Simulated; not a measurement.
SiB2Mo5:
```
SiB2Mo5
1.0
   -3.01084     3.01084     5.54656
    3.01084    -3.01084     5.54656
    3.01084     3.01084    -5.54656
Si B Mo
2 4 10
Direct
  0.75000   0.75000   0.00000
  0.25000   0.25000   0.00000
  0.37994   0.87994   0.25988
  0.62006   0.12006   0.74012
  0.87994   0.62006   0.50000
  0.12006   0.37994   0.50000
  0.00000   0.00000   0.00000
  0.50000   0.50000   0.00000
  0.80384   0.97404   0.50000
  0.19616   0.02596   0.50000
  0.97404   0.47404   0.17021
  0.02596   0.52596   0.82979
  0.47404   0.30384   0.50000
  0.52596   0.69616   0.50000
  0.30384   0.80384   0.82979
  0.69616   0.19616   0.17021
```

Relaxed with r²SCAN. Special points in fractions of this cell's reciprocal vectors: Γ (0.000, 0.000, 0.000); X (0.000, 0.000, 0.500); P (0.250, 0.250, 0.250); N (0.000, 0.500, 0.000); M (0.500, 0.500, -0.500); S (0.324, 0.676, -0.324); S0 (-0.324, 0.324, 0.324); R (-0.147, 0.147, 0.500); G (0.500, 0.500, -0.147).

Task: List the band energies nearest the Fermi level at these points for r²SCAN in a plane-wave PAW code.

Result: In eV from the Fermi level; about four levels below and three above (degenerate sets whole), none deeper than 8.9 eV; points with the same levels are listed once.

```tsv
k	below	above
Γ	-1.71 -1.47 -0.33 -0.33	0.47 0.47 0.60
X	-1.54 -0.79 -0.73 -0.26	0.31 0.37 0.46
P	-1.95 -1.95 -0.29 -0.29	0.02 0.02 0.15 0.15
N	-1.91 -1.91 -0.64 -0.64	0.01 0.01 0.26 0.26
M	-1.19 -1.19 -1.06 -0.27 -0.27	0.03 0.05 0.29
S	-0.32 -0.29 -0.14 -0.10	0.20 0.40 0.51
R	-1.44 -1.11 -0.34 -0.05	0.12 0.40 0.57
```

Space group I4/mcm. The workflow started from a Materials Project entry (that database holds measured and hypothetical structures alike); the Crystallography Open Database files this formula in space group No. 140, but the cells were not matched. Its standing as an ambient phase is unchecked. Symmetry was held in the r²SCAN relaxation; whether a distortion lowers the energy is not shown. No spin polarisation was allowed. Spin–orbit coupling is left out wherever it is not named.

Potentials: the later of the program's two PAW sets.
